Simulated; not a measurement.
# How far is this Nb3As4 from the hull?

The calculation used DFT PBE, scalar-relativistic, plane waves, PAW. All cells share a 420 eV cutoff and Γ-centred k meshes spaced at most about 0.3 Å⁻¹ (about 0.25 or finer for metals, 2π included). No spin polarisation.

Formation energies are uncorrected and refer to the elements' standard structures at the same level.

These are static total energies at zero pressure. The reference form of As is held partly by dispersion forces, which this level lacks.

The competitors are the elements and 7 reference phases of this chemical system (from databases or known types: Nb2As, Nb3As, Nb4As3, Nb5As3, Nb7As4, NbAs, NbAs2), relaxed at the same level; other known phases may be missing.

The candidate was reached from: Ge3As4 type (P-43m).

```
Nb As
1.0
     5.53250    0.00000    0.00000
     0.00000    5.53250    0.00000
     0.00000    0.00000    5.53250
Nb As
3 4
Direct
  0.00000 0.00000 0.50000
  0.50000 0.00000 0.00000
  0.00000 0.50000 0.00000
  0.71902 0.71902 0.71902
  0.28098 0.28098 0.71902
  0.28098 0.71902 0.28098
  0.71902 0.28098 0.28098
```

Task: Is it stable, and against what?

Result: Not stable. Its formation energy is 0.229 eV/atom. The lowest competing mixture at this composition is this:

| phase | space group | source | share of atoms | ΔE_f (eV/atom) |
| --- | --- | --- | --- | --- |
| NbAs2 | C2/m (No. 12) | COD | 0.4286 | -0.538 |
| NbAs | I4_1md (No. 109) | COD | 0.5714 | -0.691 |

The mixture lies at -0.625 eV/atom, and the candidate lies 0.85 eV/atom above it (0.86 eV/atom from unrounded values). The candidate matches no cell in the subsets of the Crystallography Open Database and the Materials Project at hand. The margin is far too high for a likely synthesis.
